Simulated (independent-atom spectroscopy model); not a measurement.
**Angle-resolved photoemission from 8.3 nm ZnO on GaN**

Model calculation of the angle-resolved photoelectron peak ratio of a uniform film on a substrate, with effective attenuation lengths from TPP-2M inelastic mean free paths (nominal band gaps) corrected for elastic scattering by the single-scattering albedo, Dirac-Hartree-Slater cross sections, magic-angle geometry in the dipole approximation. Angles are from the surface normal. Film ZnO (5.53 g/cm³) on GaN (6.15 g/cm³), photon energy 5414.7 eV, peaks Zn 2s (film) and Ga 2s (substrate).

Attenuation lengths: 5.78 nm for the film peak in the film, 5.66 nm for the substrate peak in the film and 5.36 nm in the substrate.

The ratio is R = R∞·[1 − exp(−d/(L_f cos θ))]/exp(−d/(L_s cos θ)), with L_f and L_s the first two lengths and R∞ = 0.9149 the ratio of the bulk signals, which holds the third.

```
emission angle (°)  film/substrate ratio
                 0                  3.02
                10                  3.11
                20                  3.41
                30                  4.03
                40                  5.26
                45                  6.33
                50                  8.00
                55                  10.8
```
